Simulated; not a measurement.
Data sheet: GaP (DFT)

GaP:
```yaml
crystal:
  lattice:
    - [0.00000, 2.55898, 2.55898]
    - [2.55898, 0.00000, 2.55898]
    - [2.55898, 2.55898, 0.00000]
  atoms:
    - { symbol: Ga, position: [0.00000, 0.00000, 0.00000] }
    - { symbol: P, position: [0.50000, 0.50000, 0.50000] }
```

Space group Fm-3m (No. 225), rock salt; conventional cell a = 5.118 Å, b = 5.118 Å, c = 5.118 Å, α = 90.00°, β = 90.00°, γ = 90.00°.

Method: the unnamed program at the r²SCAN level (PAW). The cell and atoms are relaxed at this level. Other levels are named where they apply.

Cell and energy:

| Item | Value |
|---|---|
| Volume per atom | 16.76 Å³ |
| Density | 4.99 g/cm³ |
| Formation energy from the elements (no fitted shifts) | -0.030 eV/atom |

Electronic structure:

| Property | Value |
|---|---|
| Electronic character | metallic (no gap) |
| Density of states at the Fermi level | 0.55 states/eV per atom (mean over ±0.08 eV) |
| Gap with spin–orbit coupling | none (metallic) |

Mechanics:

| Property | Result |
|---|---|
| Bulk modulus (Birch–Murnaghan fit) | 98.9 GPa |
| Pressure derivative B′ | 4.5 |
| Elastic constants (relaxed ions, GPa) | C11 = 179, C12 = 58.4, C44 = 31.3 |
| Mechanical stability | stable (all eigenvalues of C positive) |
| Hill bulk and shear moduli | 98.6 and 40.8 GPa |
| Young's modulus | 108 GPa |
| Poisson's ratio | 0.32 |
| Debye temperature from the elastic constants | 373 K |

Charges:

| Property | Value |
|---|---|
| Bader charges | Ga +0.85, P -0.85 e |

The start of the workflow was typed in or built on a structure type; neither database checked (COD, Materials Project) lists it. It is not the phase usual at ambient conditions (space group No. 216). The cell was relaxed with r²SCAN under the symmetry of its start; its stability against distortions is not shown here. As this level gives no gap, shear constants depend on the k-mesh and smearing (Fermi–Dirac, 0.1 eV here). The references are the lowest solids computed at this level, not always the standard phases. Scalar-relativistic: spin–orbit coupling is off unless named, which matters more the heavier the elements.

Potentials: the later of the program's two PAW sets.
